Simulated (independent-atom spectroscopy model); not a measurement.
# Data sheet for CsYbF₃ from an independent-atom model

Density 6.575 g/cm³ (from a DFT-relaxed cell); formula mass 363 g/mol; mass fractions Cs 36.6 %, Yb 47.7 %, F 15.7 %.

**Neutron scattering length density.** Computed from tabulated neutron scattering lengths and cross sections; absorption goes as the wavelength, and magnetic scattering is left out.

Wavelength 6 Å.

| Item | Value |
| --- | --- |
| Scattering length density | 3.80 × 10⁻⁶ Å⁻² |
| Critical q | 0.0138 Å⁻¹ |
| Absorption coefficient | 2.32 cm⁻¹ |
| Incoherent coefficient | 0.0460 cm⁻¹ |
| N × coherent cross section (no crystal structure) | 0.384 cm⁻¹ |
| 1/e length, absorption and incoherent | 4.22 mm |
| X-ray scattering length density at Cu Kα (rₑNΣf₁, Henke) | 44.3 × 10⁻⁶ Å⁻² |

**Ion backscattering.** Calculated for a thin film: kinematic factor at the mean atomic weight, Rutherford cross section in the laboratory frame with L'Ecuyer screening, area = atoms × cross section. Energy loss, isotope splitting and nuclear resonances are left out, resolution is ideal, and atoms about as light as the ion give no peak.

Conditions: 0.1 MeV ¹H ions, scattering angle 170°.

```
energy (keV)  assignment  relative intensity  kinematic factor  cross section (b/sr)
        81.0           F                 5.7            0.8100                  10.5
        97.0          Cs                64.5            0.9704                   357
        97.7          Yb               100.0            0.9772                   553
```
